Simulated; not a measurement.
Values for one crystal, relaxed and computed with plane-wave PAW PBEsol; other levels are named.

```yaml
volume_per_atom: 13.28 Å³
electronic_character: metallic (no gap)
Pressure derivative B′: 4.0
Bulk modulus (Birch–Murnaghan fit): 163 GPa
Density of states at the Fermi level: 0.43 states/eV per atom (mean over ±0.08 eV)
Formation energy from the elements (no fitted shifts): -411 meV/atom
```

Question: Which compound is it?
A) TiNi, Cmcm (Ti on 4c, Ni on 4c)
B) ZrIr, Cmcm (Zr on 4c, Ir on 4c)
C) TiAl, CsCl type
D) AlNi, Cmcm (Al on 4c, Ni on 4c)

Answer: A, TiNi, Cmcm (Ti on 4c, Ni on 4c)

The start of the workflow was typed in or built on a structure type; neither database checked (COD, Materials Project) lists it. COD files the formula under space group No. 11, 147, so this cell is another polymorph or a model. Whether it is the stable phase at ambient conditions was not checked. The cell was relaxed with PBEsol under the symmetry of its start; its stability against distortions is not shown here. The workflow began spin-polarised and lost its moments. The references are the lowest solids computed at this level, not always the standard phases.

Potentials: the earlier of the program's two PAW sets. The files were generated under PBE; for other functionals the program regenerates the frozen cores, and for LDA and PBEsol the local potential too.
